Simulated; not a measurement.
**Question.** Each is relaxed and computed with r²SCAN in a plane-wave PAW code. Which is the only metal?
(A) SiGe, wurtzite
(B) SiW, rock salt
(C) HfSiO4, I4_1/amd (O on 16h, Si on 4b, Hf on 4a)
(D) KI, rock salt

**Answer.** B, SiW, rock salt. SiW: metal; KI: gap 4.58 eV (direct); SiGe: gap 0.66 eV (indirect); HfSiO4: gap 6.00 eV (indirect). Constructed cells (a structure type filled with these elements, in neither database checked): SiW, rock salt. Standing as an ambient phase not checked: SiGe, wurtzite. All cells were relaxed under the symmetry of their starts (and spin orders); stability against distortions was not tested throughout. Rows with no word on spin ran without spin polarisation. Spin–orbit coupling is left out wherever it is not named.

Potentials: the later of the program's two PAW sets.
